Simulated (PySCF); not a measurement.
A molecule has these computed properties:

mean static polarisability (PBE0/def2-TZVP, PySCF; gas phase, geometry B3LYP-D3(BJ)/def2-SVP): 90.6 bohr³
mean static polarisability (PBE/def2-TZVP, PySCF; gas phase, geometry B3LYP-D3(BJ)/def2-SVP): 92.7 bohr³
highest occupied level (PBE0/def2-TZVP, PySCF; gas phase, geometry B3LYP-D3(BJ)/def2-SVP): -5.93 eV
dipole moment (PBE/def2-TZVP, PySCF; gas phase, geometry B3LYP-D3(BJ)/def2-SVP): 1.61 D
orbital gap (PBE/def2-TZVP, PySCF; gas phase, geometry B3LYP-D3(BJ)/def2-SVP): 2.97 eV
dipole moment (PBE0/def2-TZVP, PySCF; gas phase, geometry B3LYP-D3(BJ)/def2-SVP): 1.69 D
orbital gap (PBE0/def2-TZVP, PySCF; gas phase, geometry B3LYP-D3(BJ)/def2-SVP): 4.95 eV
highest occupied level (PBE/def2-TZVP, PySCF; gas phase, geometry B3LYP-D3(BJ)/def2-SVP): -4.87 eV

Identify it.
A) H2F2OSeSi (SMILES O[Si](F)(F)[SeH])
B) C3H7NSi (SMILES [SiH3]C1=NCC1)
C) C5H6Se (SMILES C=C=C1CC[Se]1)
D) CH3FO2Si2 (SMILES O=C1O[Si@H](F)[SiH2]1)

C, C5H6Se (SMILES C=C=C1CC[Se]1). The others differ: CH3FO2Si2 (SMILES O=C1O[Si@H](F)[SiH2]1) has dipole moment 3.40 D (PBE/def2-TZVP, PySCF; gas phase, geometry PBE0-D3(BJ)/def2-SVP) and orbital gap 3.98 eV (PBE/def2-TZVP, PySCF; gas phase, geometry PBE0-D3(BJ)/def2-SVP); C3H7NSi (SMILES [SiH3]C1=NCC1) has orbital gap 4.12 eV (PBE/def2-TZVP, PySCF; gas phase, geometry PBE0-D3(BJ)/def2-SVP) and orbital gap 6.65 eV (PBE0/def2-TZVP, PySCF; gas phase, geometry PBE0-D3(BJ)/def2-SVP); H2F2OSeSi (SMILES O[Si](F)(F)[SeH]) has orbital gap 5.38 eV (PBE/def2-TZVP, PySCF) and highest occupied level -6.57 eV (PBE/def2-TZVP, PySCF).
